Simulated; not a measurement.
**Notes on LiHC2F2**

```yaml
crystal:
  lattice:
    - [3.48888, 0.00000, 0.00000]
    - [1.01101, 5.05048, 0.00000]
    - [0.46052, 1.72941, 7.60075]
  atoms:
    - { symbol: F, position: [0.89721, 0.81525, 0.71909] }
    - { symbol: F, position: [0.10279, 0.18475, 0.28091] }
    - { symbol: F, position: [0.59625, 0.27147, 0.64509] }
    - { symbol: F, position: [0.40375, 0.72853, 0.35491] }
    - { symbol: C, position: [0.79960, 0.06094, 0.75257] }
    - { symbol: C, position: [0.20040, 0.93906, 0.24743] }
    - { symbol: C, position: [0.91940, 0.10644, 0.93227] }
    - { symbol: C, position: [0.08060, 0.89356, 0.06773] }
    - { symbol: H, position: [0.86029, 0.32140, 0.94742] }
    - { symbol: H, position: [0.13971, 0.67860, 0.05258] }
    - { symbol: Li, position: [0.44990, 0.67880, 0.62280] }
    - { symbol: Li, position: [0.55010, 0.32120, 0.37720] }
```

Single point with r2SCAN, with U_eff = 4.68 eV on C p (all-electron-ortho-atomic projectors), no spin polarisation. Cutoff 500 eV, PAW datasets, 5×4×3 (shifted by 0, 0.5, 0.5 steps) k mesh, fermi-dirac filling (width 0.1 eV).

Problem. What happens at the Fermi level?

Solution. It is a metal on this mesh, though the bands barely overlap, with about 2.9 states/eV a cell as the mean within 0.25 eV of the Fermi level, mostly C p (69 %) and Li s (12 %).

Problem. What does the stress say?

Solution. The pressure is 2.1 GPa (compression positive), so with the atoms held at these fractions the cell would first expand; the forces are large, so a full relaxation may end otherwise. The principal stresses -7.5, 1.8, 12.1 GPa differ, so its shape would change too.

Problem. Which atom feels the largest force, and which way?

Solution. The largest is on C5 (and as large on other atoms): 10.34 eV/Å, components (5.32, 3.69, 8.06). It makes 117° with the line to a nearest neighbour, F3 at 1.32 Å.

Origin: a known structure type with other elements, at an estimated volume, so it need not be a known compound. Caveats: the k mesh is coarse if the cell is a metal; a Hubbard term without moments, so a magnetic state may lie lower; atoms or cell far from equilibrium.

The run behind this (12 atoms in its input) took 3 min of wall time on one thread (processor not recorded). The program was a development build.
